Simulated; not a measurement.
Input:

Input:
```yaml
crystal:
  lattice:
    - [0.0, 6.1289427416, 11.7753538625]
    - [4.9832734612, 0.0, 11.7753538625]
    - [4.9832734612, 6.1289427416, 0.0]
  atoms:
    - { symbol: S, position: [0.8832771568, 0.7586843297, 0.7806635344] }
    - { symbol: S, position: [0.7586843297, 0.8832771568, 0.5773749791] }
    - { symbol: S, position: [0.5773749791, 0.7806635344, 0.7586843297] }
    - { symbol: S, position: [0.7806635344, 0.5773749791, 0.8832771568] }
    - { symbol: S, position: [0.3667228432, 0.4913156703, 0.4693364656] }
    - { symbol: S, position: [0.4913156703, 0.3667228432, 0.6726250209] }
    - { symbol: S, position: [0.6726250209, 0.4693364656, 0.4913156703] }
    - { symbol: S, position: [0.4693364656, 0.6726250209, 0.3667228432] }
    - { symbol: S, position: [0.8137538646, 0.9386757522, 0.9105340259] }
    - { symbol: S, position: [0.9386757522, 0.8137538646, 0.3370363573] }
    - { symbol: S, position: [0.3370363573, 0.9105340259, 0.9386757522] }
    - { symbol: S, position: [0.9105340259, 0.3370363573, 0.8137538646] }
    - { symbol: S, position: [0.4362461354, 0.3113242478, 0.3394659741] }
    - { symbol: S, position: [0.3113242478, 0.4362461354, 0.9129636427] }
    - { symbol: S, position: [0.9129636427, 0.3394659741, 0.3113242478] }
    - { symbol: S, position: [0.3394659741, 0.9129636427, 0.4362461354] }
    - { symbol: S, position: [0.0218464243, 0.8815343242, 0.8058870525] }
    - { symbol: S, position: [0.8815343242, 0.0218464243, 0.290732199] }
    - { symbol: S, position: [0.290732199, 0.8058870525, 0.8815343242] }
    - { symbol: S, position: [0.8058870525, 0.290732199, 0.0218464243] }
    - { symbol: S, position: [0.2281535757, 0.3684656758, 0.4441129475] }
    - { symbol: S, position: [0.3684656758, 0.2281535757, 0.959267801] }
    - { symbol: S, position: [0.959267801, 0.4441129475, 0.3684656758] }
    - { symbol: S, position: [0.4441129475, 0.959267801, 0.2281535757] }
    - { symbol: S, position: [0.9512190294, 0.0646752081, 0.6212640829] }
    - { symbol: S, position: [0.0646752081, 0.9512190294, 0.3628416796] }
    - { symbol: S, position: [0.3628416796, 0.6212640829, 0.0646752081] }
    - { symbol: S, position: [0.6212640829, 0.3628416796, 0.9512190294] }
    - { symbol: S, position: [0.2987809706, 0.1853247919, 0.6287359171] }
    - { symbol: S, position: [0.1853247919, 0.2987809706, 0.8871583204] }
    - { symbol: S, position: [0.8871583204, 0.6287359171, 0.1853247919] }
    - { symbol: S, position: [0.6287359171, 0.8871583204, 0.2987809706] }
kpoints:
  mp_grid: { grid: [4, 4, 4] }
  band_path:
    path:
      - [[0.0, 0.0, 0.0], [0.5, 0.0, 0.5], [1.0, 0.5, 0.5], [0.5, 0.5, 0.0], [0.0, 0.0, 0.0], [0.0, 0.4600451824, 0.4600451824]]  # Γ-Y-T-Z-Γ-Σ_0
      - [[1.0, 0.5399548176, 0.5399548176], [1.0, 0.5, 0.5]]  # U_0-T
      - [[0.5, 0.0, 0.5], [0.5, 0.1295019145, 0.6295019145]]  # Y-C_0
      - [[0.5, 0.8704980855, 0.3704980855], [0.5, 0.5, 0.0]]  # A_0-Z
      - [[0.0, 0.0, 0.0], [0.5, 0.5, 0.5]]  # Γ-L
      - [VBM, CBM]
    npoints: 7
basis: { xc_grid: 2 }
hamiltonian:
  xc: lda
  pseudopotentials: { paw: { folder: ./paw }, kind: paw }
scf:
  n_extra_bands: 40
  convergence: { dr2_threshold: 0.0000000001 }
  occupations: { method: fixed }
checkpoint: { write: static.run }
output:
  forces: true
  stress: true
  eigenvalues: true
  cutoff_correction: 700 eV
  dos:
    e_range: [-15.0, 12.0]
    de: 0.05
    nscf_kmesh: { grid: [6, 6, 6] }
    projected: { site_lists: { cell: [S] } }
```

Output (shortened):

```
Pseudopotential: S, paw, valence charge 6
Functional definition: SPW92
Crystal: 32 atoms, lattice volume = 719.290 Å³
Basis set: ecut = 420 eV, 14063 PW (Γ), exchange–correlation on 180×180×108 points (8 copies of the dense FFT grid, shifted against one another)
Bands: 136, of which v1, the nominal top of the filled ones, is band 96 counted from 1 (95 counted from 0)
Symmetry: 8 space group operations
Space group: Fddd (ITA 70), of the structure as read, at distance tolerance 9.0e-5 Å
k-points: 18 of 64
SCF iter   1: F=—  HF=-27825.366035 eV  |F-HF|=—  |Δ(HF+E_count)|=         —  Δρ=3.85e-2  dr2=5.30e0  ethr=3.10e-3  ⟨swp⟩=5.1  Hψ=10351  notcnv=0  defer=583
preconditioner: auto → Resta (q_TF=auto, 2.189 Å⁻¹)
SCF iter   2: F=—  HF=-27824.162928 eV  |F-HF|=—  |Δ(HF+E_count)|=    1.20e0  Δρ=2.00e-2  dr2=1.49e0  ethr=2.76e-3  ⟨swp⟩=1.0  Hψ=2826  notcnv=0  defer=575
SCF iter   3: F=—  HF=-27823.743627 eV  |F-HF|=—  |Δ(HF+E_count)|=   4.19e-1  Δρ=1.34e-3  dr2=8.63e-3  ethr=7.78e-4  ⟨swp⟩=3.0  Hψ=3462  notcnv=0  defer=682
SCF iter   4: F=—  HF=-27823.746041 eV  |F-HF|=—  |Δ(HF+E_count)|=   2.41e-3  Δρ=3.38e-4  dr2=1.37e-3  ethr=4.49e-6  ⟨swp⟩=2.0  Hψ=3637  notcnv=0  defer=684
SCF iter   5: F=—  HF=-27823.746124 eV  |F-HF|=—  |Δ(HF+E_count)|=   8.28e-5  Δρ=1.36e-4  dr2=3.33e-4  ethr=7.15e-7  ⟨swp⟩=2.0  Hψ=3028  notcnv=0  defer=684
SCF iter   6: F=—  HF=-27823.746080 eV  |F-HF|=—  |Δ(HF+E_count)|=   4.37e-5  Δρ=3.86e-5  dr2=1.35e-5  ethr=1.73e-7  ⟨swp⟩=2.0  Hψ=3025  notcnv=0  defer=670
SCF iter   7: F=—  HF=-27823.745560 eV  |F-HF|=—  |Δ(HF+E_count)|=   5.20e-4  Δρ=9.62e-6  dr2=8.53e-7  ethr=7.03e-9  ⟨swp⟩=2.3  Hψ=3890  notcnv=0  defer=589
SCF iter   8: F=—  HF=-27823.745560 eV  |F-HF|=—  |Δ(HF+E_count)|=   1.01e-7  Δρ=2.67e-6  dr2=7.80e-8  ethr=4.44e-10  ⟨swp⟩=2.0  Hψ=3240  notcnv=0  defer=589
SCF iter  12: F=-27823.745560 eV  HF=-27823.745560 eV  |F-HF|=3.64e-12  |Δ(HF+E_count)|=  2.18e-11  Δρ=2.14e-8  dr2=4.66e-12  ethr=1.00e-12  ⟨swp⟩=5.0  Hψ=7625  notcnv=0
SCF 1 converged in 12 iterations: F = -27823.745560 eV  dr2 = 4.66e-12
NSCF: frozen V_eff on 46 k-points
NSCF: frozen V_eff on 46 k-points
NSCF: frozen V_eff on 46 k-points
NSCF: frozen V_eff on 46 k-points
NSCF: frozen V_eff on 9 k-points
NSCF: frozen V_eff on 9 k-points
NSCF: frozen V_eff on 19 k-points
NSCF: frozen V_eff on 10 k-points
NSCF: frozen V_eff on 5 k-points
NSCF: frozen V_eff on 5 k-points
NSCF: frozen V_eff on 76 k-points
NSCF: frozen V_eff on 46 k-points
SCF converged after 12 iterations
Free energy (F): -27823.745560 eV
Harris-Foulkes:  -27823.745560 eV  (|F-HF|=3.64e-12)
Internal energy: -27823.745560 eV  (E = F + TS)
E sigma→0 (E₀):  -27823.745560 eV
Estimated correction to a cutoff of 700 eV: -0.051077 eV
Fermi energy:    4.226021 eV
--- Per-component energies (eV) ---
  E_band       = -443.174971
  E_kinetic    = 3373.617796
  E_local      = -4997.284055  (includes V_loc(G=0)·N_el)
  E_nonlocal   = 1155.848275
  E_hartree    = 1492.746643
  E_xc         = -2800.918941
  E_vxc        = -2626.743888  (∫ρ·V_xc dr)
  E_paw        = -18462.598236  (= ΣΔE_a)
  E_vpaw       = -334.106352  (= ΣTr[D̂ρ^β])
  E_aug_tail   = -0.000004  (compensation charges beyond the density's cutoff)
  E_ewald      = -7590.059363
  E_core_change = 4.902325  (= ΣΔE_core)
  E_smearing   =  0.000000  (= −TS)
  E_closure    =  0.000000  (closes the sum)
  Σ components = -27823.745560   (vs F -27823.745560, Δ=0.00e0)
  [band-id]    e_kinetic+e_local+e_nonlocal+2·e_hartree+e_vxc+e_vpaw+e_augmentation_tail = -443.174942   (vs E_band -443.174971, Δ=2.92e-5)
--- Forces (eV/Å), atoms counted from 1 ---
  atom   1  S     -0.00089068    -0.00026036    -0.00102115
  atom   2  S      0.00089068     0.00026036    -0.00102115
  atom   3  S     -0.00089068     0.00026036     0.00102115
  atom   4  S      0.00089068    -0.00026036     0.00102115
  atom   5  S      0.00089068     0.00026036     0.00102115
  atom   6  S     -0.00089068    -0.00026036     0.00102115
  atom   7  S      0.00089068    -0.00026036    -0.00102115
  atom   8  S     -0.00089068     0.00026036    -0.00102115
  atom   9  S      0.00102471     0.00053722     0.00127742
  atom  10  S     -0.00102471    -0.00053722     0.00127742
  atom  11  S      0.00102471    -0.00053722    -0.00127742
  atom  12  S     -0.00102471     0.00053722    -0.00127742
  atom  13  S     -0.00102471    -0.00053722    -0.00127742
  atom  14  S      0.00102471     0.00053722    -0.00127742
  atom  15  S     -0.00102471     0.00053722     0.00127742
  atom  16  S      0.00102471    -0.00053722     0.00127742
  atom  17  S     -0.00033421    -0.00185762     0.00140641
  atom  18  S      0.00033421     0.00185762     0.00140641
  atom  19  S     -0.00033421     0.00185762    -0.00140641
  atom  20  S      0.00033421    -0.00185762    -0.00140641
  atom  21  S      0.00033421     0.00185762    -0.00140641
  atom  22  S     -0.00033421    -0.00185762    -0.00140641
  atom  23  S      0.00033421    -0.00185762     0.00140641
  atom  24  S     -0.00033421     0.00185762     0.00140641
  atom  25  S      0.00343467     0.00423949    -0.00145232
  atom  26  S     -0.00343467    -0.00423949    -0.00145232
  atom  27  S      0.00343467    -0.00423949     0.00145232
  atom  28  S     -0.00343467     0.00423949     0.00145232
  atom  29  S     -0.00343467    -0.00423949     0.00145232
  atom  30  S      0.00343467     0.00423949     0.00145232
  atom  31  S     -0.00343467     0.00423949    -0.00145232
  atom  32  S      0.00343467    -0.00423949    -0.00145232
  max |Σ_I F_I| component: 3.47e-18 eV/Å
--- Stress (GPa, compression-positive) ---
        0.007038       0.000000       0.000000
        0.000000      -0.004146       0.000000
        0.000000       0.000000      -0.002843
  P = ⅓ Tr σ = 0.0000 GPa (0.000 kbar)
--- Band table (eV; the first three rows and the last of 18) ---
  k-point 0: bands = ["-12.5918", "-12.2697", "-12.2432", "-12.2325", "-11.7323", "-11.5286", "-11.5152", "-11.4919", "-11.4212", "-11.4118", "-11.3857", "-11.3092", "-9.4366", "-9.4342", "-9.4001", "-9.3698", "-9.3563", "-9.3494", "-9.3305", "-9.3145", …
  k-point 1: bands = ["-12.5360", "-12.2915", "-12.2673", "-12.2235", "-11.6909", "-11.6171", "-11.5101", "-11.4567", "-11.4423", "-11.4135", "-11.3938", "-11.3410", "-9.4803", "-9.4463", "-9.3833", "-9.3677", "-9.3381", "-9.3302", "-9.3063", "-9.2618", …
  k-point 2: bands = ["-12.4220", "-12.3676", "-12.3034", "-12.2100", "-11.7072", "-11.5323", "-11.5299", "-11.4832", "-11.4605", "-11.4564", "-11.4105", "-11.3499", "-9.5173", "-9.4565", "-9.3680", "-9.3654", "-9.3266", "-9.3016", "-9.2794", "-9.2213", …
  k-point 17: bands = ["-12.4773", "-12.4773", "-12.2193", "-12.2193", "-11.5223", "-11.5223", "-11.5114", "-11.5114", "-11.4389", "-11.4389", "-11.3984", "-11.3984", "-9.4330", "-9.4330", "-9.3961", "-9.3961", "-9.3404", "-9.3404", "-9.3318", "-9.3318", …
```

Cost: very roughly 40 core-minutes on shared cores.

The LDA relaxation kept the symmetry of its start. A crystal of weakly bound molecules computed without a dispersion correction: the cell and the soft elastic constants depend strongly on that.

Potentials: the earlier of the program's two PAW sets. The files were generated under PBE; for other functionals the program regenerates the frozen cores, and for LDA and PBEsol the local potential too.

The program is a plane-wave DFT code.
